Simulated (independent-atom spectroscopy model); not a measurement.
# YAl₇Cu₅: X-ray fluorescence

Material: YAl₇Cu₅, density 5.224 g/cm³ (from a DFT-relaxed cell). Calculated with the Sherman equation for a thick sample under monochromatic light: primary fluorescence only, ideal detector. Only a fixed set of main lines is modelled (Kα, Kβ; from Sc Lℓ, Lη, Lα, Lβ1-4,6,15, Lγ1-3; from Gd Mα and Mβ, which are rough), and Siegbahn partners within 80 eV are merged at their weighted mean. Lines under 1 keV or 0.3 % are left out.

Input settings:

```yaml
task: "xrf"
elements: ["Y", "Al", "Cu"]
counts: [1, 7, 5]
density: 5.224   # g/cm^3
photon_energy: 20.216   # keV
incidence_angle: 30   # deg
take_off_angle: 60   # deg
```

Conditions: 20.216 keV photons, incidence 30°, take-off 60° from the surface.

```tsv
energy (keV)	assignment	relative intensity	depth (μm)
8.041	Cu Kα1,2	100.0	15
8.905	Cu Kβ1,3	15.5	17
14.933	Y Kα1,2	97.6	17
16.734	Y Kβ1,3	18.0	20
17.013	Y Kβ2	2.5	20
```

The depth is the 1/e sampling depth of each line in this geometry.

No peak is listed for Al: its lines are not excited, lie outside the range or fall under the cut.
